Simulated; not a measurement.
C:
```
CELL_PARAMETERS angstrom
      1.25154     0.72258     6.21250
     -1.25154     0.72258     6.21250
      0.00000    -1.44515     6.21250
ATOMIC_POSITIONS crystal
  C  0.73567 0.73567 0.73567
  C  0.81935 0.81935 0.81935
  C  0.18065 0.18065 0.18065
  C  0.26433 0.26433 0.26433
  C  0.95879 0.95879 0.95879
  C  0.04121 0.04121 0.04121
```

Relaxed with PBEsol. Independent-particle spectrum: no excitons, no local fields, no scissors shift; 0.1 eV broadening; ε₁ of the summed bands alone.

**Question.** Tabulate the dielectric function from PBEsol (plane waves, PAW).

**Answer.** 

```
E (eV)  ε₁ xx  ε₂ xx  ε₁ zz  ε₂ zz
------  -----  -----  -----  -----
0.0      5.71   0.00   5.93   0.00
0.5      5.72   0.00   5.94   0.00
1.0      5.76   0.00   5.98   0.00
1.5      5.81   0.00   6.04   0.00
2.0      5.89   0.00   6.14   0.00
2.5      5.99   0.00   6.26   0.00
3.0      6.13   0.00   6.43   0.00
3.5      6.30   0.00   6.65   0.00
4.0      6.53   0.00   6.94   0.00
4.5      6.83   0.00   7.34   0.00
5.0      7.26   0.00   8.00   0.00
5.5      7.96   0.27   8.85   0.51
6.0      8.27   0.70   9.60   1.76
6.5      8.73   0.94   9.53   2.70
7.0      9.71   1.30   9.48   3.46
7.5     10.24   2.37   9.44   4.13
8.0     10.79   3.48   9.46   4.67
8.5     11.40   4.52   9.73   5.39
9.0     12.15   6.43  10.51   6.46
9.5     12.40   8.93  10.92   8.86
10.0    11.59  12.62  10.49  12.12
10.5     8.39  16.44   5.26  14.71
11.0     1.39  19.97   3.49  13.62
11.5    -2.34  15.68   0.62  15.96
12.0    -3.91  11.10  -3.22  13.02
```

**Question.** From ε at 5.7 eV (xx: 8.08 + 0.50i), find n, k, the normal reflectivity and the absorption coefficient.

**Answer.** n = 2.84, k = 0.088, R = 23 %, α = 2kE/ħc = 51000 cm⁻¹.

With all bands, ε∞ without local fields is 5.91 (xx = yy), 6.15 (zz). DFPT, with local fields, gives 5.74 (xx = yy), 6.00 (zz).

Space group R-3m. The start of the workflow was typed in or built on a structure type; the Crystallography Open Database files this formula in space group No. 166, but the cells were not matched. It is not the phase usual at ambient conditions (space group No. 194, 227). Symmetry was held in the PBEsol relaxation; of distortions, only those at the zone centre were tested.

Potentials: the earlier of the program's two PAW sets. The files were generated under PBE; for other functionals the program regenerates the frozen cores, and for LDA and PBEsol the local potential too.
